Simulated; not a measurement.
With PBE (plane waves, PAW), Ti2N in the anti-anatase structure (I4_1/amd) relaxes to a = 4.146 Å, c = 8.874 Å. N has 6 nearest neighbours from 2.05 Å (octahedral). Against the elements it lies at -1.30 eV/atom, with no fitted shifts.

Electronic character: metallic (no gap).

An equation-of-state fit gives a bulk modulus of 176 GPa.

The workflow started from an entry of the Crystallography Open Database (COD), which files this formula under 2 space groups. Whether it is the stable phase at ambient conditions was not checked. The PBE relaxation kept the symmetry of its start; its stability against distortions is not shown here. The run is not spin-polarised. The references are the lowest solids computed at this level, not always the standard phases (solids in place of the gases).

Potentials: the later of the program's two PAW sets.
